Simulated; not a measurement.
GaCl3 in space group C2/m (No. 12; Ga on 4i, Cl on 4g, Cl on 4i, Cl on 4i) at seven volumes, LDA (plane waves, PAW), shape and atoms relaxed at each. One row is withheld.

| V (Å³/atom) | P (GPa) | gap on the k-mesh (eV) |
|---|---|---|
| 23.916 | 1.60 | 3.82 |
| 24.705 | ? | ? |
| 25.493 | 0.39 | 3.83 |
| 26.282 | 0.00 | 3.83 |
| 27.070 | -0.29 | 3.83 |
| 27.859 | -0.48 | 3.83 |
| 28.647 | -0.62 | 3.83 |

Fit the shown pressures and predict the withheld one.

P = (3/2)B₀(x^(7/2) − x^(5/2))[1 + (3/4)(B′ − 4)(x − 1)] with x = (V₀/V)^(2/3). Least squares on the six rows gives V₀ = 26.280 Å³/atom, B₀ = 11.1 GPa, B′ = 9.51. At V = 24.705, x = 1.0421 and P = 0.91 GPa. The run itself gave 0.91 GPa.

Do the same for the gap.

A parabola in y = ln(V/V₀) gives E_g = 3.83 + (0.0)y + (-1)y² eV; at y = -0.0618 that is 3.83 eV. The run gave 3.82 eV.

The workflow started from a Materials Project entry (that database holds measured and hypothetical structures alike); the Crystallography Open Database files this formula in space group No. 12, but the cells were not matched. Its standing as an ambient phase is unchecked. The cells were run as triclinic (P-1) and match C2/m only to within a small tolerance; stability against distortions that break P-1 is not shown here. A crystal of weakly bound molecules computed without a dispersion correction: the cell and the soft elastic constants depend strongly on that. Spin–orbit coupling is left out wherever it is not named.

Potentials: the later of the program's two PAW sets.
